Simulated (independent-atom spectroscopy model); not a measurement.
Model calculation of the specular X-ray reflectivity by Parratt recursion with Névot-Croce roughness and Henke factors; no beam divergence or background; θ is the grazing angle of incidence, not 2θ. Photon energy 8047.8 eV (λ = 1.5406 Å).

Q: A film of BaTiO₃ lies on SiC (density 3.21 g/cm³, roughness 0.22 nm). What thickness, density and surface roughness give this curve?

(θ (°), log₁₀ R): (0.070, -0.02), (0.090, -0.03), (0.110, -0.03), (0.130, -0.04), (0.150, -0.05), (0.170, -0.06), (0.190, -0.07), (0.210, -0.08), (0.230, -0.10), (0.250, -0.11), (0.270, -0.14), (0.290, -0.18), (0.310, -0.26), (0.330, -0.45), (0.350, -0.69), (0.370, -0.99), (0.390, -1.07), (0.410, -1.31), (0.430, -1.49), (0.450, -1.45), (0.470, -1.72), (0.490, -1.91), (0.510, -1.78), (0.530, -1.95), (0.550, -2.30), (0.570, -2.16), (0.590, -2.12), (0.610, -2.43), (0.630, -2.67), (0.650, -2.41), (0.670, -2.44), (0.690, -2.85), (0.710, -2.97), (0.730, -2.67), (0.750, -2.73), (0.770, -3.20), (0.790, -3.28), (0.810, -2.93), (0.830, -2.99), (0.850, -3.49), (0.870, -3.63), (0.890, -3.19), (0.910, -3.21), (0.930, -3.70), (0.950, -4.04), (0.970, -3.47), (0.990, -3.41), (1.010, -3.85), (1.030, -4.55), (1.050, -3.77), (1.070, -3.61), (1.090, -3.96), (1.110, -5.13), (1.130, -4.11), (1.150, -3.82), (1.170, -4.05), (1.190, -5.22), (1.210, -4.53), (1.230, -4.05), (1.250, -4.15)

A: The curve was made with thickness 50 nm, density 5.84 g/cm³ and roughness 0.92 nm. In a fit the fringe spacing fixes the thickness, the fringe contrast, and the critical angle where the film's is the higher one, the density, and the decay at high angle the roughness. Three successive clear minima on this grid, from 1.03° to 1.19°, give λ/(2Δsin θ) ≈ 55 nm without a refraction correction.
